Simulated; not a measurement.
**Profile along the N–Nb line in NbN (rock salt)**

NbN (rock salt), conventional cell a = b = c = 4.4212 Å, α = β = γ = 90.00°. The calculation uses the primitive cell of 2 atoms, to which meshes and values per cell refer.

Fields along a shortest N–Nb line of a {100} plane (2.21 Å), from N to Nb, interpolated on the slice's grid (step about 0.2 Å). Computed with PBE (plane waves to 420 eV, PAW, scalar-relativistic). k mesh 18×18×18. Inside the PAW spheres the values are not all-electron values, and peaks at nuclei hang on which shells count as valence. NbN is run without spin polarisation. NbN was relaxed with its symmetry unable to fall. The PAW data are the program's earlier set. This is a high-temperature form of NbN.

| distance from N (Å) | valence electron density (e/Å³) | electron localisation function |
|---|---|---|
| 0.00 | 3.31 | x |
| 0.11 | 3.39 | x |
| 0.22 | 3.47 | x |
| 0.33 | 3.29 | x |
| 0.44 | 2.71 | 0.69 |
| 0.55 | 1.95 | 0.78 |
| 0.66 | 1.33 | 0.80 |
| 0.77 | 0.93 | 0.74 |
| 0.88 | 0.69 | 0.55 |
| 0.99 | 0.55 | 0.30 |
| 1.10 | 0.53 | 0.17 |
| 1.22 | 0.66 | 0.18 |
| 1.33 | 1.01 | 0.31 |
| 1.44 | 1.70 | 0.53 |
| 1.55 | 2.70 | 0.68 |
| 1.66 | 3.82 | 0.72 |
| 1.77 | 4.74 | 0.68 |
| 1.88 | 5.12 | x |
| 1.99 | 4.95 | x |
| 2.10 | 4.54 | x |
| 2.21 | 4.31 | x |

x: too close to a nucleus for the ELF to mean much.

Density on the N–Nb line (2.21 Å) at its density minimum, 1.1 Å from N: 0.53 e/Å³. ELF at that point: 0.2.
